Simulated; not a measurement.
## Data sheet: MgSe (DFT)

MgSe:
```cif
data_Mg2Se2
_chemical_formula_sum 'Mg2 Se2'
_space_group_name_H-M_alt 'P63mc'
_space_group_IT_number 186
_space_group_name_Hall 'P 6c -2c'
_cell_length_a 4.22287
_cell_length_b 4.22287
_cell_length_c 6.81467
_cell_angle_alpha 90.000
_cell_angle_beta 90.000
_cell_angle_gamma 120.000
loop_
_atom_site_label
_atom_site_type_symbol
_atom_site_symmetry_multiplicity
_atom_site_Wyckoff_symbol
_atom_site_fract_x
_atom_site_fract_y
_atom_site_fract_z
_atom_site_occupancy
Mg1 Mg 2 b 0.66667 0.33333 0.49813 1
Se1 Se 2 b 0.33333 0.66667 0.37687 1
```

Space group P6_3mc (No. 186), wurtzite; conventional cell a = 4.223 Å, b = 4.223 Å, c = 6.815 Å, α = 90.00°, β = 90.00°, γ = 120.00°.

Method: the unnamed program at the r²SCAN level (PAW). The cell and atoms are relaxed at this level. Other levels are named where they apply.

Cell and energy:

- Volume per atom = 26.31 Å³
- Density = 3.26 g/cm³
- Formation energy from the elements (no fitted shifts) = -1.47 eV/atom

Electronic structure:

Band gap: 3.35 eV (direct)
Valence-band maximum: at Γ
Conduction-band minimum: at Γ
Electron effective mass: 0.21, 0.22, 0.22 mₑ (principal values)
Electron effective mass with spin–orbit coupling: 0.21, 0.22, 0.22 mₑ (principal values)
Hole effective mass: 0.21, 3.2, 3.2 mₑ (principal values)
HSE06 gap on the r²SCAN cell: 3.63 eV
Gap with spin–orbit coupling: 3.25 eV

Mechanics:

- Bulk modulus (Birch–Murnaghan fit) = 49.5 GPa
- Pressure derivative B′ = 4.0

Charges:

Bader charges: Mg +1.65, Se -1.65 e

The first step of the workflow began from a Materials Project structure, measured or hypothetical; the Crystallography Open Database copy checked does not list it. COD files the formula under space group No. 225. Whether it is the stable phase at ambient conditions was not checked. The cell was relaxed with r²SCAN under the symmetry of its start; whether a distortion lowers the energy is not shown. The references are the lowest solids computed at this level, not always the standard phases. Scalar-relativistic: spin–orbit coupling is off unless named, which matters more the heavier the elements.

Potentials: the earlier of the program's two PAW sets.
